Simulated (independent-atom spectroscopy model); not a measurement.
**Ion backscattering of DyAg**

Material: DyAg, density 9.441 g/cm³ (from a cell in the Crystallography Open Database). Simulated ion backscattering from a thin film (Rutherford cross sections with L'Ecuyer screening, mean atomic weights, no energy loss or resonances); ideal resolution, and atoms about as light as the ion give no peak.

Conditions: 2 MeV ⁴He ions, scattering angle 170°.

```
energy (keV)  assignment  relative intensity  kinematic factor  cross section (b/sr)
        1726          Ag                50.9            0.8630                  2.87
        1814          Dy               100.0            0.9068                  5.65
```
